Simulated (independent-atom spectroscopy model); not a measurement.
Calculated: angle-resolved photoelectron peak ratio of a uniform film on a substrate, with effective attenuation lengths from TPP-2M inelastic mean free paths (nominal band gaps) corrected for elastic scattering by the single-scattering albedo, Dirac-Hartree-Slater cross sections, magic-angle geometry in the dipole approximation. Angles are from the surface normal. Film ZrO₂ (5.04 g/cm³) on GaN (6.15 g/cm³), photon energy 1253.6 eV, peaks O 1s (film) and Ga 3p3/2 (substrate).

Attenuation lengths: 1.31 nm for the film peak in the film, 1.94 nm for the substrate peak in the film and 1.76 nm in the substrate.

Q: The model is R = R∞·[1 − exp(−d/(L_f cos θ))]/exp(−d/(L_s cos θ)), with L_f and L_s the lengths of the film and substrate peaks in the film, and R∞ = 1.227 the ratio of the two bulk signals. How thick is the film?

| emission angle (°) | film/substrate ratio |
| --- | --- |
| 0 | 1.98 |
| 10 | 2.02 |
| 20 | 2.15 |
| 30 | 2.41 |
| 40 | 2.87 |
| 45 | 3.24 |
| 50 | 3.77 |
| 55 | 4.56 |

A: d = 1.6 nm. At normal emission 1 − exp(−d/L_f) = 0.705 and exp(−d/L_s) = 0.438, which gives R ≈ 1.98.
